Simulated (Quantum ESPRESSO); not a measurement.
## Ge4Si3 (a curve over one atom's position)

A calculation, not a measurement. The program is pw.x of Quantum ESPRESSO 7.5 (plane-wave density functional theory). The cell is made up: 7 atoms on a zincblende/diamond lattice with one site empty, with randomly drawn elements, strain and displacements, not relaxed. PseudoDojo standard norm-conserving files (v0.5 for PBE, v0.4.1 for LDA and PBEsol) set the functional; there is no spin polarisation, spin-orbit coupling or dispersion term, and the masses in the input are unused placeholders. A spin-polarised start on this cell or one of its family kept no moment.

Seven runs move atom 7 (Ge, counted in the order of the input) along z and keep all else fixed.

Input of the run at +0.0074:

```
&control calculation='scf', pseudo_dir='./dojo.nc.sr.pbe.v0_5.standard.upf', outdir='./o', disk_io='medium', tprnfor=.true., tstress=.true. /
&system ibrav=0, nat=7, ntyp=2, nbnd=44, ecutwfc=77.98206166, nosym=.true., tot_charge=0,
 occupations='smearing', smearing='fd', degauss=0.0073498644
/
&electrons conv_thr=7.350e-09, electron_maxstep=60, /
ATOMIC_SPECIES
Ge 1.0 Ge.upf
Si 1.0 Si.upf
CELL_PARAMETERS angstrom
5.6447 0.0 0.0
0.0 5.6447 0.0
0.0 0.0 5.6447
ATOMIC_POSITIONS angstrom
Ge -0.0018 0.0234 0.0247
Ge -0.0292 2.8546 2.8659
Si 2.7827 2.8677 -0.0341
Si 1.4187 1.3865 1.3855
Ge 1.4446 4.195 4.1894
Si 4.2745 1.3926 4.264
Ge 4.2023 4.197 1.4062
K_POINTS automatic
6 6 6 1 1 1
```

| shift of atom 7 along z (Å) | free energy less that of the input shown (eV) | Fx on atom 7 (eV/Å) | Fy on atom 7 (eV/Å) | Fz on atom 7 (eV/Å) | pressure (GPa) | iterations |
| --- | --- | --- | --- | --- | --- | --- |
| -0.1936 | 0.1593 | 0.149 | 0.009 | 1.556 | -1.36 | 10 |
| -0.1443 | 0.0917 | 0.015 | 0.095 | 1.186 | -1.57 | 10 |
| -0.0856 | 0.0353 | -0.154 | 0.216 | 0.737 | -1.78 | 10 |
| -0.0216 | 0.0039 | -0.355 | 0.371 | 0.245 | -1.96 | 10 |
| +0.0074 | 0.0000 | -0.451 | 0.449 | 0.023 | -2.02 | 10 |
| +0.1441 | 0.0677 | -0.966 | 0.893 | -1.002 | -2.16 | 10 |

Question: one run is left out of the table, at -0.1702. Estimate its Fz on atom 7 (eV/Å).

Answer: 1.381. The whole row:

| shift of atom 7 along z (Å) | free energy less that of the input shown (eV) | Fx on atom 7 (eV/Å) | Fy on atom 7 (eV/Å) | Fz on atom 7 (eV/Å) | pressure (GPa) | iterations |
| --- | --- | --- | --- | --- | --- | --- |
| -0.1702 | 0.1249 | 0.087 | 0.048 | 1.381 | -1.46 | 10 |

A cubic fit gives dFz/dz = -7.67 eV/Å² at zero shift. Across the table the free energy follows the integral of the force to within 0.3 meV. A rerun of one of the cells at 1347 eV and a 8 x 8 x 8 mesh moved values by no more than 0.005 eV in energy, 0.02 GPa in stress and 0.003 eV/Å in force.